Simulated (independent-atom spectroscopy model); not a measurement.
## Photoelectron survey of La₄S₃N₂

Material: La₄S₃N₂, density 5.265 g/cm³ (from a DFT-relaxed cell). Peak areas are calculated for a homogeneous solid (computed cross sections, dipole angular factors, TPP-2M paths, tabulated binding energies of the elements, no chemical shifts). The TPP-2M gap parameter is set to 0, which shortens the paths if the solid is an insulator. At this photon energy non-dipole terms are ignored and TPP-2M is extrapolated. Listed are full shells bound by more than 14 eV, with kinetic energy above 150 eV and area above 1 % of the strongest (a doublet is listed only if both partners pass the cuts on binding and kinetic energy, and then whole if its stronger partner passes 1 %); Auger lines and the 2s levels of N, O and F are left out, and shallow levels are bands in real solids.

Conditions: photon energy 2984.3 eV, 45° between source and analyser.

| binding energy (eV) | assignment | relative intensity |
| --- | --- | --- |
| 16.8 | La 5p3/2 | 3.8 |
| 19.3 | La 5p1/2 | 2.1 |
| 34.3 | La 5s | 2.1 |
| 102.5 | La 4d5/2 | 20.5 |
| 105.3 | La 4d3/2 | 14.4 |
| 162.5 | S 2p3/2 | 3.1 |
| 163.6 | S 2p1/2 | 1.6 |
| 196.0 | La 4p3/2 | 23.4 |
| 205.8 | La 4p1/2 | 12.4 |
| 230.9 | S 2s | 6.4 |
| 274.7 | La 4s | 10.3 |
| 401.6 | N 1s | 3.4 |
| 836.0 | La 3d5/2 | 100.0 |
| 853.0 | La 3d3/2 | 69.9 |
| 1128.0 | La 3p3/2 | 81.2 |
| 1209.0 | La 3p1/2 | 40.7 |
| 1362.0 | La 3s | 26.8 |
| 2472.0 | S 1s | 29.9 |

Problem. How do the shares of the listed intensity compare with the atomic fractions?

Solution. La: 90.2 % of the intensity, 44.4 % of the atoms; S: 9.1 % of the intensity, 33.3 % of the atoms; N: 0.7 % of the intensity, 22.2 % of the atoms. Subshell cross sections and mean free paths differ from peak to peak.
